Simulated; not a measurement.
Ni:
```yaml
crystal:
  lattice:
    - [0.00000, 1.73178, 1.73178]
    - [1.73178, 0.00000, 1.73178]
    - [1.73178, 1.73178, 0.00000]
  atoms:
    - { symbol: Ni, position: [0.00000, 0.00000, 0.00000] }
```
The run is spin-polarised; directions of the spins, atom by atom: ↑.

Relaxed with PBEsol. Special points in fractions of this cell's reciprocal vectors: Γ (0.000, 0.000, 0.000); X (0.500, 0.000, 0.500); U (0.625, 0.250, 0.625); K (0.375, 0.375, 0.750); L (0.500, 0.500, 0.500); W (0.500, 0.250, 0.750).

**Question.** List the band energies nearest the Fermi level at X, U, K, L (↓ only) and W for PBEsol in a plane-wave PAW code.

**Answer.** In eV from the Fermi level; about four levels below and three above (degenerate sets whole), none deeper than 8.9 eV; … stands for higher levels left out; points with the same levels are listed once.

```csv
k,below,above
X ↑,-4.51 -0.55 -0.45 -0.45,…
U ↑,-4.00 -2.26 -1.15 -0.72,…
W ↑,-3.29 -3.29 -1.40 -0.44,…
X ↓,-4.65 -3.91,0.11 0.40 0.40
U ↓,-3.84 -3.46 -1.66 -0.53,0.11 …
L ↓,-4.77 -1.95 -1.95 -0.56,…
W ↓,-3.66 -2.70 -2.70 -0.80,0.41 …
```

Space group Fm-3m (fcc (Cu type)). The cell was relaxed with PBEsol under the symmetry of its start. The final state is ferromagnetic, chosen from 3 collinear starts compared on coarse meshes (ties went to the first, and starts can fall back to one state), not a proven ground state. Textbook magnetic order: ferromagnetic.

Potentials: the earlier of the program's two PAW sets. The files were generated under PBE; for other functionals the program regenerates the frozen cores, and for LDA and PBEsol the local potential too.
